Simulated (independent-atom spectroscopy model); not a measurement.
Model calculation of the refractive index n = 1 − δ + i β from Henke atomic scattering factors, independent atoms; the tables cover 30 eV to 30 keV.

The intended calculation: BaSm₂NiO₅, density 7.41 g/cm³, photon energy 12398.4 eV.

**Question.** The run returned δ = 8.613e-03 and β = 6.890e-04. What was wrong with the input?

**Answer.** The density was typed in kg/m³, 1000 times too large, and δ and β scale with it. The sound input gives δ = 8.613e-06 and β = 6.890e-07. The typed input was:

```yaml
formula: BaSm2NiO5
density: 7410   # g/cm3
photon_energy: 12398.4   # eV
```
